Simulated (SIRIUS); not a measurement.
Band structure of GaN (P6_3mc, 4 atoms in the cell; from Materials Project mp-804).

```yaml
crystal:
  lattice:
    - [3.18893, 0.00000, 0.00000]
    - [-1.59447, 2.76169, 0.00000]
    - [0.00000, 0.00000, 5.19236]
  atoms:
    - { symbol: Ga, position: [0.66667, 0.33333, 0.49908] }
    - { symbol: Ga, position: [0.33333, 0.66667, 0.99908] }
    - { symbol: N, position: [0.66667, 0.33333, 0.87592] }
    - { symbol: N, position: [0.33333, 0.66667, 0.37592] }
```

Computed with PBE, PseudoDojo 0.5 standard norm-conserving PBE (tails mended) pseudopotentials (plane waves; SIRIUS).

Settings: parameters.ngridk = 8 8 6; parameters.xc_functionals = [XC_GGA_X_PBE, XC_GGA_C_PBE]; parameters.gk_cutoff = 9.165 1/bohr; parameters.pw_cutoff = 18.331 1/bohr; parameters.smearing = gaussian; parameters.smearing_width = 0.0001 Ha; potentials = PseudoDojo 0.5 standard norm-conserving PBE (tails mended) pseudopotentials; parameters.electronic_structure_method = pseudopotential; parameters.num_bands = 22; parameters.num_mag_dims = 0; parameters.num_dft_iter = 100; parameters.energy_tol = 1e-07 Ha; parameters.density_tol = 1e-06; mixer.type = anderson.

The structure comes from a collection of computed structures, made at another level of theory; the collection holds predicted forms beside known ones.

Q: Predict the gap along the standard path and the places of the band edges.

A: The gap along the path is 1.94 eV, direct at Γ to within 0.01 eV.

Points are given in units of this cell's reciprocal vectors. Levels in eV from the top of the valence band on the path, bands 15 to 21:
| point | 15 | 16 | 17 | 18 | 19 | 20 | 21 |
|---|---|---|---|---|---|---|---|
| Γ (0 0 0) | -1.03 | -0.03 | 0.00 | 0.00 | 1.94 | 4.28 | 9.20 |
| M (0.5 0 0) | -4.18 | -2.73 | -2.18 | -0.99 | 5.09 | 5.58 | 6.08 |
| K (0.333 0.333 0) | -5.25 | -2.96 | -2.96 | -2.71 | 5.21 | 7.80 | 7.80 |
| A (0 0 0.5) | -0.53 | -0.53 | -0.53 | -0.53 | 4.27 | 4.27 | 8.50 |
| L (0.5 0 0.5) | -1.93 | -1.93 | -1.88 | -1.88 | 4.44 | 4.44 | 7.79 |
| H (0.333 0.333 0.5) | -4.17 | -4.17 | -1.46 | -1.46 | 6.44 | 6.44 | 7.34 |

“Tails mended”: in these copies of the files the far tail of each local potential was reset to the Coulomb form.
